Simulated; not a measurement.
Input file for the program:

Input:
```yaml
crystal:
  lattice:
    - [3.4430737661, 0.0, 0.0]
    - [-1.721536883, 2.9817893485, 0.0]
    - [0.0, 0.0, 5.3481067647]
  atoms:
    - { symbol: Lu, position: [0.3333333333, 0.6666666667, 0.75] }
    - { symbol: Lu, position: [0.6666666667, 0.3333333333, 0.25] }
kpoints:
  mp_grid: { grid: [14, 14, 8] }
  band_path:
    path:
      - [[0.0, 0.0, 0.0], [0.5, 0.0, 0.0], [0.3333333333, 0.3333333333, 0.0], [0.0, 0.0, 0.0], [0.0, 0.0, 0.5], [0.5, 0.0, 0.5], [0.3333333333, 0.3333333333, 0.5], [0.0, 0.0, 0.5]]  # Γ-M-K-Γ-A-L-H-A
      - [[0.5, 0.0, 0.5], [0.5, 0.0, 0.0]]  # L-M
      - [[0.3333333333, 0.3333333333, 0.5], [0.3333333333, 0.3333333333, 0.0]]  # H-K
    npoints: 12
basis: { xc_grid: 2 }
hamiltonian:
  xc: pbesol
  pseudopotentials: { paw: { folder: ./paw }, kind: paw }
scf:
  n_extra_bands: 8
  convergence: { dr2_threshold: 0.0000000001 }
  occupations: { method: gaussian, width: 0.1 }
checkpoint: { write: metal.run }
output:
  forces: true
  stress: true
  eigenvalues: true
  cutoff_correction: 700 eV
  dos:
    e_range: [-15.0, 12.0]
    de: 0.05
    nscf_kmesh: { grid: [21, 21, 12] }
    projected: { site_lists: { cell: [Lu] } }
```

Output (shortened):

```
Lu: projections on atomic orbitals take those of the free atom [Kr 4d10] 4f14 5s2 5p6 5d1 6s2, of charge +0.00 (hamiltonian.pseudopotentials.projection_atoms) …
Pseudopotential: Lu, paw, valence charge 25
Functional definition: PBEsol
Crystal: 2 atoms, lattice volume = 54.906 Å³
Basis set: ecut = 420 eV, 1085 PW (Γ), exchange–correlation on 48×48×72 points (8 copies of the dense FFT grid, shifted against one another)
Bands: 33, of which v1, the nominal top of the filled ones, is band 25 counted from 1 (24 counted from 0)
Symmetry: 24 space group operations
Space group: P63/mmc (ITA 194), of the structure as read, at distance tolerance 3.8e-5 Å
k-points: 120 of 1568
SCF iter   1: F=—  HF=-29224.293461 eV  |F-HF|=—  |Δ(HF+E_count)|=         —  Δρ=1.78e-2  dr2=2.38e-1  ethr=3.10e-3  ⟨swp⟩=5.7  Hψ=17612  notcnv=0  defer=1
preconditioner: auto → Kerker (q_TF=auto, 2.686 Å⁻¹)
SCF iter   2: F=—  HF=-29224.234249 eV  |F-HF|=—  |Δ(HF+E_count)|=   5.92e-2  Δρ=1.13e-2  dr2=9.74e-2  ethr=4.76e-4  ⟨swp⟩=3.0  Hψ=9220  notcnv=0  defer=247
SCF iter   3: F=—  HF=-29224.216466 eV  |F-HF|=—  |Δ(HF+E_count)|=   1.78e-2  Δρ=3.31e-3  dr2=7.19e-3  ethr=1.95e-4  ⟨swp⟩=2.0  Hψ=7380  notcnv=0  defer=247
SCF iter   4: F=—  HF=-29224.217745 eV  |F-HF|=—  |Δ(HF+E_count)|=   1.28e-3  Δρ=4.27e-3  dr2=5.45e-3  ethr=1.44e-5  ⟨swp⟩=3.0  Hψ=12005  notcnv=0  defer=246
SCF iter   5: F=—  HF=-29224.214157 eV  |F-HF|=—  |Δ(HF+E_count)|=   3.59e-3  Δρ=1.04e-3  dr2=3.45e-4  ethr=1.09e-5  ⟨swp⟩=3.4  Hψ=8585  notcnv=0  defer=246
SCF iter   6: F=—  HF=-29224.214032 eV  |F-HF|=—  |Δ(HF+E_count)|=   1.26e-4  Δρ=3.74e-4  dr2=4.75e-5  ethr=6.90e-7  ⟨swp⟩=2.1  Hψ=6663  notcnv=0  defer=246
SCF iter   7: F=—  HF=-29224.213996 eV  |F-HF|=—  |Δ(HF+E_count)|=   3.56e-5  Δρ=5.45e-5  dr2=1.25e-6  ethr=9.51e-8  ⟨swp⟩=3.3  Hψ=9474  notcnv=0  defer=246
SCF iter   8: F=—  HF=-29224.213997 eV  |F-HF|=—  |Δ(HF+E_count)|=   7.53e-7  Δρ=1.79e-5  dr2=1.08e-7  ethr=2.49e-9  ⟨swp⟩=3.4  Hψ=9227  notcnv=0  defer=246
SCF iter  11: F=-29224.213997 eV  HF=-29224.213997 eV  |F-HF|=7.28e-12  |Δ(HF+E_count)|=  9.09e-11  Δρ=1.26e-7  dr2=3.34e-12  ethr=1.00e-12  ⟨swp⟩=6.6  Hψ=19621  notcnv=0
SCF 1 converged in 11 iterations: F = -29224.213997 eV  dr2 = 3.34e-12
NSCF: frozen V_eff on 111 k-points
NSCF: frozen V_eff on 336 k-points
SCF converged after 11 iterations
Free energy (F): -29224.213997 eV
Harris-Foulkes:  -29224.213997 eV  (|F-HF|=7.28e-12)
Internal energy: -29224.199877 eV  (E = F + TS)
E sigma→0 (E₀):  -29224.206937 eV
Entropy (-TS):   -0.014120 eV (-7.060 meV/atom)
Estimated correction to a cutoff of 700 eV: -0.002593 eV
Fermi energy:    14.480056 eV
--- Per-component energies (eV) ---
  E_band       = 36.405472
  E_kinetic    = 836.892980
  E_local      = -13396.950675  (includes V_loc(G=0)·N_el)
  E_nonlocal   = 1370.584896
  E_hartree    = 5588.366358
  E_xc         = -412.137364
  E_vxc        = -503.573642  (∫ρ·V_xc dr)
  E_paw        = -14600.038742  (= ΣΔE_a)
  E_vpaw       = 552.719046  (= ΣTr[D̂ρ^β])
  E_aug_tail   = -0.000035  (compensation charges beyond the density's cutoff)
  E_ewald      = -8613.301065
  E_core_change = 2.383769  (= ΣΔE_core)
  E_smearing   = -0.014120  (= −TS)
  E_closure    =  0.000000  (closes the sum)
  Σ components = -29224.213997   (vs F -29224.213997, Δ=0.00e0)
  [band-id]    e_kinetic+e_local+e_nonlocal+2·e_hartree+e_vxc+e_vpaw+e_augmentation_tail = 36.405287   (vs E_band 36.405472, Δ=-1.85e-4)
--- Forces (eV/Å), atoms counted from 1 ---
  atom   1  Lu     0.00000000     0.00000000     0.00000000
  atom   2  Lu     0.00000000     0.00000000     0.00000000
  max |Σ_I F_I| component: 0.00e0 eV/Å
--- Stress (GPa, compression-positive) ---
        0.000302       0.000000       0.000000
        0.000000       0.000302       0.000000
        0.000000       0.000000       0.000111
  P = ⅓ Tr σ = 0.0002 GPa (0.002 kbar)
--- Band table (eV; the first three rows and the last of 120) ---
  k-point 0: bands = ["-41.5386", "-41.4904", "-12.5629", "-12.0347", "-12.0347", "-11.9287", "-11.9287", "-11.8857", "8.2951", "9.6487", "9.6608", "9.6712", "9.6962", "9.6962", "9.7029", "9.7029", "9.7164", "9.7164", "9.7261", "9.7543", "9.7543", "9.7775", …
  k-point 1: bands = ["-41.5368", "-41.4922", "-12.5387", "-12.0307", "-12.0307", "-11.9328", "-11.9328", "-11.9132", "8.4208", "9.6443", "9.6678", "9.6680", "9.6859", "9.6859", "9.7094", "9.7094", "9.7164", "9.7164", "9.7253", "9.7592", "9.7592", "9.7777", …
  k-point 2: bands = ["-41.5316", "-41.4975", "-12.4692", "-12.0193", "-12.0193", "-11.9908", "-11.9444", "-11.9444", "8.7865", "9.6402", "9.6596", "9.6775", "9.6775", "9.6805", "9.6963", "9.6963", "9.7222", "9.7339", "9.7339", "9.7661", "9.7661", "9.7783", …
  k-point 119: bands = ["-41.4915", "-41.4915", "-12.4275", "-12.4275", "-12.2482", "-12.2482", "-12.0000", "-12.0000", "9.6887", "9.6887", "9.6931", "9.6931", "9.6990", "9.6990", "9.7061", "9.7061", "9.7202", "9.7202", "9.7275", "9.7275", "9.7557", "9.7557", …
```

Cost: very roughly 40 core-seconds on shared cores.

Space group P6_3/mmc (hcp (Mg type)). The PBEsol relaxation kept the symmetry of its start. Scalar-relativistic: spin–orbit coupling is off unless named, which matters more the heavier the elements.

Potentials: the earlier of the program's two PAW sets. The files were generated under PBE; for other functionals the program regenerates the frozen cores, and for LDA and PBEsol the local potential too.

The program is a plane-wave DFT code.
